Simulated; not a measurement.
An input:

Input:
```yaml
crystal:
  lattice:
    - [-2.3914931855, 2.3914931855, 8.4105777194]
    - [2.3914931855, -2.3914931855, 8.4105777194]
    - [2.3914931855, 2.3914931855, -8.4105777194]
  atoms:
    - { symbol: Ca, position: [0.5, 0.0, 0.5] }
    - { symbol: Ca, position: [0.0, 0.5, 0.5] }
    - { symbol: Ca, position: [0.3258166372, 0.3258166372, 0.0] }
    - { symbol: Ca, position: [0.6741833628, 0.6741833628, 0.0] }
    - { symbol: Bi, position: [0.1363658574, 0.1363658574, 0.0] }
    - { symbol: Bi, position: [0.8636341426, 0.8636341426, 0.0] }
kpoints:
  mp_grid: { grid: [12, 12, 12] }
  band_path:
    path:
      - [[0.0, 0.0, 0.0], [0.0, 0.0, 0.5], [0.25, 0.25, 0.25], [0.0, 0.5, 0.0], [0.0, 0.0, 0.0], [0.5, 0.5, -0.5], [0.2702128078, 0.7297871922, -0.2702128078]]  # Γ-X-P-N-Γ-M-S
      - [[-0.2702128078, 0.2702128078, 0.2702128078], [0.0, 0.0, 0.0]]  # S_0-Γ
      - [[0.0, 0.0, 0.5], [-0.0404256157, 0.0404256157, 0.5]]  # X-R
      - [[0.5, 0.5, -0.0404256157], [0.5, 0.5, -0.5]]  # G-M
    npoints: 12
basis: { xc_grid: 2 }
hamiltonian:
  xc: pbesol
  pseudopotentials: { kind: paw }
scf:
  n_extra_bands: 12
  convergence: { dr2_threshold: 0.0000000001 }
  occupations: { method: gaussian, width: 0.1 }
checkpoint: { write: metal.run }
output:
  forces: true
  stress: true
  eigenvalues: true
  cutoff_correction: 700 eV
  dos:
    e_range: [-15.0, 12.0]
    de: 0.05
    nscf_kmesh: { grid: [18, 18, 18] }
    projected: { site_lists: { cell: [Bi, Ca] } }
```

How many symmetry operations and irreducible k-points will the run report?

16 operations, 163 of 1728 k-points.

With a cutoff of 420 eV, how many plane waves at Γ?

3717.

It took roughly 5 core-minutes on shared server cores.

Space group I4/mmm. The workflow started from an entry of the Crystallography Open Database (COD). Whether it is the stable phase at ambient conditions was not checked. Symmetry was held in the PBEsol relaxation; whether a distortion lowers the energy is not shown. Scalar-relativistic: spin–orbit coupling is off unless named, which matters more the heavier the elements.

Potentials: the later of the program's two PAW sets.

The program is a plane-wave DFT code.
